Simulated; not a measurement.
The relaxed structure here is a generated cell of Zr: the first start was made by placing the elements on the sites of a structure type, and the end was not matched to a known phase here, so it may be hypothetical. Known forms of Zr include space group No. 194.

One stationary structure of Zr. Space group Pm-3n (No. 223). These are r2SCAN (plane waves to 500 eV, PAW, scalar-relativistic) values and carry that method's errors.

```cif
data_Zr8
_chemical_formula_sum 'Zr8'
_space_group_name_H-M_alt 'P 1'
_space_group_IT_number 1
_cell_length_a 5.69344
_cell_length_b 5.69344
_cell_length_c 5.69344
_cell_angle_alpha 90.000
_cell_angle_beta 90.000
_cell_angle_gamma 90.000
loop_
_space_group_symop_operation_xyz
  'x, y, z'
loop_
_atom_site_label
_atom_site_type_symbol
_atom_site_fract_x
_atom_site_fract_y
_atom_site_fract_z
_atom_site_occupancy
Zr1 Zr 0.25000 0.00000 0.50000 1
Zr2 Zr 0.75000 0.00000 0.50000 1
Zr3 Zr 0.00000 0.50000 0.25000 1
Zr4 Zr 0.00000 0.50000 0.75000 1
Zr5 Zr 0.50000 0.25000 0.00000 1
Zr6 Zr 0.50000 0.75000 0.00000 1
Zr7 Zr 0.00000 0.00000 0.00000 1
Zr8 Zr 0.50000 0.50000 0.50000 1
```

For Zr, the volume per atom is 23.07 Å³ and the density is 6.57 g/cm³. The band gap is zero (metallic) and the density of states at the Fermi level comes out as about 2.0 states/eV/atom (0.05 eV Fermi–Dirac broadening, 8×8×8 k-mesh). The shortest distances comes out as Zr–Zr 2.85 Å and the k-mesh comes out as 8×8×8.

No spin polarisation in the result.

The run could not lower the symmetry of its start; a shaken copy of this end point relaxes with r2SCAN to R3 (No. 146) at a tolerance of 0.01 Å, R32 (No. 155) at 0.1 Å, 0.08 eV/atom lower.
